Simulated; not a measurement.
A run. Input:

Input:
```yaml
crystal:
  lattice:
    - [0.0, 2.7824121235, 2.7824121235]
    - [2.7824121235, 0.0, 2.7824121235]
    - [2.7824121235, 2.7824121235, 0.0]
  atoms:
    - { symbol: Ca, position: [0.0, 0.0, 0.0] }
kpoints:
  mp_grid: { grid: [13, 13, 13] }
hamiltonian:
  xc: r2scan
  pseudopotentials: { paw: { folder: ./paw }, kind: paw }
scf:
  occupations: { method: gaussian, width: 0.1 }
relax:
  f_tol: 0.01
  max_steps: 60
  cell: { stress_tol: 0.004 }
output: { eigenvalues: true }
```

Output (shortened):

```
Pseudopotential: Ca, paw, valence charge 10
Functional definition: r2SCAN
Crystal: 1 atoms, lattice volume = 43.082 Å³
Basis set: ecut = 500 eV, 1067 PW (Γ), exchange–correlation on 120×120×120 points (64 copies of the dense FFT grid, shifted against one another)
Bands: 9, of which v1, the nominal top of the filled ones, is band 5 counted from 1 (4 counted from 0)
Symmetry: 48 space group operations
Space group: Fm-3m (ITA 225), of the structure as read, at distance tolerance 3.5e-5 Å
k-points: 84 of 2197
iter 1 solved again at ethr=2.42e-4 eV; its pass at ethr=3.10e-3 eV (dr2=2.42e-2 eV) is discarded
SCF iter   1: F=—  HF=-1821.616716 eV  |F-HF|=—  |Δ(HF+E_count)|=         —  Δρ=8.39e-3  dr2=2.40e-2  dr2_τ=1.15e-3  ethr=2.42e-4  ⟨swp⟩=1.0  Hψ=7460  notcnv=0
preconditioner: auto → none
SCF iter   2: F=—  HF=-1821.665514 eV  |F-HF|=—  |Δ(HF+E_count)|=   4.88e-2  Δρ=5.71e-3  dr2=1.41e-2  dr2_τ=7.84e-4  ethr=2.40e-4  ⟨swp⟩=3.0  Hψ=1493  notcnv=0
SCF iter   3: F=—  HF=-1821.675852 eV  |F-HF|=—  |Δ(HF+E_count)|=   1.03e-2  Δρ=1.12e-3  dr2=5.96e-4  dr2_τ=9.05e-5  ethr=1.41e-4  ⟨swp⟩=2.0  Hψ=1180  notcnv=0
SCF iter   4: F=—  HF=-1821.675924 eV  |F-HF|=—  |Δ(HF+E_count)|=   7.25e-5  Δρ=2.75e-4  dr2=1.44e-5  dr2_τ=1.20e-6  ethr=5.96e-6  ⟨swp⟩=2.9  Hψ=1189  notcnv=0
SCF iter   5: F=—  HF=-1821.675941 eV  |F-HF|=—  |Δ(HF+E_count)|=   1.64e-5  Δρ=3.19e-5  dr2=7.31e-7  dr2_τ=4.93e-8  ethr=1.44e-7  ⟨swp⟩=2.3  Hψ=1076  notcnv=0
SCF iter   6: F=-1821.675941 eV  HF=-1821.675941 eV  |F-HF|=1.54e-8  |Δ(HF+E_count)|=   5.39e-7  Δρ=6.28e-6  dr2=2.15e-8  dr2_τ=6.06e-10  ethr=1.00e-9  ⟨swp⟩=5.2  Hψ=4152  notcnv=0
SCF 1 converged in 6 iterations: F = -1821.675941 eV  dr2 = 2.15e-8
relax step   1: F+E_penalty+E_count = -1821.67594124 eV  Δ(F+E_penalty+E_count) = +0.000e0 eV  max|allowed force component| = 0.000e0 eV/Å  Δτ_max = 0.0000 Å  P = +0.019 GPa  Ω = 43.082 Å³  (6 SCF iters, dr2 threshold 1.00e-7 eV, accepted)
Crystal: 1 atoms, lattice volume = 43.102 Å³
iter 1 solved again at ethr=4.06e-10 eV; its pass at ethr=3.10e-3 eV (dr2=4.06e-8 eV) is discarded
SCF iter   1: F=—  HF=-1821.675938 eV  |F-HF|=—  |Δ(HF+E_count)|=         —  Δρ=9.08e-6  dr2=3.71e-8  dr2_τ=1.20e-6  ethr=4.06e-10  ⟨swp⟩=2.0  Hψ=6189  notcnv=0
preconditioner: auto → none
SCF iter   2: F=—  HF=-1821.675941 eV  |F-HF|=—  |Δ(HF+E_count)|=   2.91e-6  Δρ=3.99e-6  dr2=1.07e-8  dr2_τ=8.64e-10  ethr=3.71e-10  ⟨swp⟩=2.0  Hψ=1186  notcnv=0
SCF iter   3: F=—  HF=-1821.675941 eV  |F-HF|=—  |Δ(HF+E_count)|=  1.61e-10  Δρ=3.37e-6  dr2=3.88e-9  dr2_τ=9.04e-10  ethr=1.07e-10  ⟨swp⟩=2.0  Hψ=1186  notcnv=0
SCF iter   4: F=-1821.675941 eV  HF=-1821.675941 eV  |F-HF|=4.23e-11  |Δ(HF+E_count)|=  9.05e-10  Δρ=1.22e-6  dr2=4.72e-10  dr2_τ=7.52e-11  ethr=8.61e-12  ⟨swp⟩=2.0  Hψ=2618  notcnv=0
SCF 2 converged in 4 iterations: F = -1821.675941 eV  dr2 = 4.72e-10
relax step   2: F+E_penalty+E_count = -1821.67594106 eV  Δ(F+E_penalty+E_count) = +1.779e-7 eV  max|allowed force component| = 0.000e0 eV/Å  Δτ_max = 0.0000 Å  P = +0.010 GPa  Ω = 43.102 Å³  energy of the carried Pulay correction = -1.967e-6 eV  (4 SCF iters, …
Crystal: 1 atoms, lattice volume = 43.125 Å³
iter 1 solved again at ethr=3.70e-10 eV; its pass at ethr=3.10e-3 eV (dr2=3.70e-8 eV) is discarded
SCF iter   1: F=—  HF=-1821.675936 eV  |F-HF|=—  |Δ(HF+E_count)|=         —  Δρ=1.05e-5  dr2=3.53e-8  dr2_τ=1.38e-6  ethr=3.70e-10  ⟨swp⟩=2.1  Hψ=6202  notcnv=0
preconditioner: auto → none
SCF iter   2: F=—  HF=-1821.675940 eV  |F-HF|=—  |Δ(HF+E_count)|=   3.40e-6  Δρ=3.94e-6  dr2=1.06e-8  dr2_τ=1.74e-9  ethr=3.53e-10  ⟨swp⟩=2.0  Hψ=1186  notcnv=0
SCF iter   3: F=—  HF=-1821.675940 eV  |F-HF|=—  |Δ(HF+E_count)|=   1.17e-9  Δρ=1.61e-6  dr2=1.17e-9  dr2_τ=1.20e-10  ethr=1.06e-10  ⟨swp⟩=2.1  Hψ=1051  notcnv=0
SCF iter   4: F=-1821.675940 eV  HF=-1821.675940 eV  |F-HF|=2.71e-11  |Δ(HF+E_count)|=  4.67e-10  Δρ=7.03e-7  dr2=1.66e-10  dr2_τ=2.91e-11  ethr=2.33e-12  ⟨swp⟩=4.1  Hψ=2374  notcnv=0
SCF 3 converged in 4 iterations: F = -1821.675940 eV  dr2 = 1.66e-10
relax step   3: F+E_penalty+E_count = -1821.67593962 eV  Δ(F+E_penalty+E_count) = +1.440e-6 eV  max|allowed force component| = 0.000e0 eV/Å  Δτ_max = 0.0000 Å  P = +0.000 GPa  Ω = 43.125 Å³  energy of the carried Pulay correction = -4.106e-6 eV  (4 SCF iters, …
Crystal: 1 atoms, lattice volume = 43.125 Å³
iter 1 solved again at ethr=3.74e-8 eV; its pass at ethr=3.10e-3 eV (dr2=3.74e-6 eV) is discarded
SCF iter   1: F=—  HF=-1821.675941 eV  |F-HF|=—  |Δ(HF+E_count)|=         —  Δρ=1.00e-6  dr2=1.88e-10  dr2_τ=1.04e-10  ethr=3.74e-8  ⟨swp⟩=3.4  Hψ=8554  notcnv=0
preconditioner: auto → none
SCF iter   2: F=—  HF=-1821.675942 eV  |F-HF|=—  |Δ(HF+E_count)|=   6.62e-7  Δρ=3.00e-7  dr2=9.27e-12  dr2_τ=1.07e-11  ethr=1.88e-12  ⟨swp⟩=2.7  Hψ=1356  notcnv=0
SCF iter   3: F=—  HF=-1821.675942 eV  |F-HF|=—  |Δ(HF+E_count)|=  1.71e-11  Δρ=9.52e-8  dr2=5.89e-13  dr2_τ=8.77e-13  ethr=9.27e-14 (applied; sched 1.00e-12)  ⟨swp⟩=2.0  Hψ=1141  notcnv=0
SCF iter   4: F=-1821.675942 eV  HF=-1821.675942 eV  |F-HF|=2.27e-13  |Δ(HF+E_count)|=  2.05e-12  Δρ=1.76e-8  dr2=1.63e-14  dr2_τ=1.59e-14  ethr=1.00e-12  ⟨swp⟩=5.1  Hψ=3204  notcnv=0
SCF 4 converged in 4 iterations: F = -1821.675942 eV  dr2 = 1.63e-14
relax step   4: F+E_penalty+E_count = -1821.67594180 eV  Δ(F+E_penalty+E_count) = -2.183e-6 eV  max|allowed force component| = 0.000e0 eV/Å  Δτ_max = 0.0000 Å  P = +0.000 GPa  Ω = 43.125 Å³  stress off target by 3.95e-4 GPa  SCF on the basis re-selected at …
basis re-selected at this cell: Δ(F+E_penalty+E_count) = -2.183e-6 eV, ΔP = +0.000 GPa vs the last step
SCF converged after 4 iterations
Stability not checked: this state was not tested for a lower state beside it, because too few of the mixer's solves of this state at the end of the SCF gave a …
Free energy (F): -1821.675942 eV
Harris-Foulkes:  -1821.675942 eV  (|F-HF|=2.27e-13)
Internal energy: -1821.669628 eV  (E = F + TS)
E sigma→0 (E₀):  -1821.672785 eV
Entropy (-TS):   -0.006314 eV (-6.314 meV/atom)
Fermi energy:    4.833275 eV
--- Per-component energies (eV) ---
  E_band       = -185.678674
  E_kinetic    = 250.946955
  E_local      = -855.705423  (includes V_loc(G=0)·N_el)
  E_nonlocal   = 89.808475
  E_hartree    = 282.680618
  E_xc         = -124.767904
  E_vxc        = -176.468532  (∫ρ·V_xc dr)
  E_paw        = -871.413981  (= ΣΔE_a)
  E_vpaw       = -70.262874  (= ΣTr[D̂ρ^β])
  E_aug_tail   = -0.000004  (compensation charges beyond the density's cutoff)
  E_vtau       = 10.641493  (kinetic-family band-sum trace: ∫τ·v_τ [+ j·A + Jᵃ·Aᵃ] dr)
  E_ewald      = -592.997699
  E_core_change = -0.220666  (= ΣΔE_core)
  E_smearing   = -0.006314  (= −TS)
  E_closure    =  0.000000  (closes the sum)
  Σ components = -1821.675942   (vs F -1821.675942, Δ=0.00e0)
  [band-id]    e_kinetic+e_local+e_nonlocal+2·e_hartree+e_vxc+e_vpaw+e_augmentation_tail+e_vtau = -185.678673   (vs E_band -185.678674, Δ=3.37e-7)
--- Forces (eV/Å), atoms counted from 1 ---
  atom   1  Ca     0.00000000     0.00000000     0.00000000
  max |Σ_I F_I| component: 0.0 eV/Å
--- Stress (GPa, compression-positive) ---
        0.000395       0.000000       0.000000
        0.000000       0.000395       0.000000
        0.000000       0.000000       0.000395
  P = ⅓ Tr σ = 0.0004 GPa (0.004 kbar)
--- Band table (eV; the first three rows and the last of 84) ---
  k-point 0: bands = ["-39.0111", "-19.0328", "-19.0328", "-19.0328", "0.5864", "7.5079", "7.5079", "7.5079", "8.6057"]
  k-point 1: bands = ["-39.0104", "-19.0406", "-19.0338", "-19.0338", "0.6915", "7.3850", "7.5474", "7.5474", "8.5696"]
  k-point 2: bands = ["-39.0083", "-19.0623", "-19.0368", "-19.0368", "1.0014", "7.0559", "7.6306", "7.6306", "8.5118"]
  k-point 83: bands = ["-38.9940", "-19.1265", "-19.1152", "-19.0811", "4.9940", "5.6075", "5.6406", "7.7839", "9.4184"]
--- Relaxed structure (3 steps of the walk, 3 accepted, 1 SCFs on fresh bases) ---
  F+E_penalty+E_count = -1821.67594180 eV   max|allowed force component| = 0.000e0 eV/Å   (the final SCF, on the basis selected at the relaxed cell)
  cell:  # Å, volume = 43.1246 Å³
    - [0.0, 2.7833324028838358, 2.7833324028838358]
    - [2.7833324028838358, 0.0, 2.7833324028838358]
    - [2.7833324028838358, 2.7833324028838358, 0.0]
  atoms:
    - { symbol: Ca, position: [0.0, 0.0, 0.0] }
```

Cost: very roughly 13 core-seconds on shared cores.

Symmetry was held in the r²SCAN relaxation.

Potentials: the earlier of the program's two PAW sets. The files were generated under PBE; for other functionals the program regenerates the frozen cores, and for LDA and PBEsol the local potential too.

The program is a plane-wave DFT code.
